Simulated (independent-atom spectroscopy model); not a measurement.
# Microprobe k-ratios of Nb₃B₂

Material: Nb₃B₂, density 7.754 g/cm³ (from a DFT-relaxed cell). Simulated microprobe data: single-scattering Monte Carlo (8000 tracks, Dirac elastic cross sections, Joy-Luo stopping), k-ratios against notional pure-element standards, absorption on the way out, no fluorescence or Coster-Kronig feeding. H to Be give no line. Absorption of lines under 1 keV comes from tables that are poor there, so their k-ratios are uncertain by tens of per cent; lines near an edge of the matrix are ill-defined too.

Beam 20 keV at normal incidence, take-off angle 52.5°.

| line | mass share (%) | k-ratio | k / mass fraction | escaping fraction | mean depth (nm) |
| --- | --- | --- | --- | --- | --- |
| Nb Lα | 92.8 | 0.910 | 0.98 | 0.80 | 360 |
| B Kα | 7.2 | 0.139 | 1.93 | 0.31 | 400 |

Run: 1.1 s of CPU time on 1 thread of Intel(R) Xeon(R) Processor @ 2.60GHz (shared host), peak memory 0.87 GiB. The time includes the standards where they had not yet been cached.
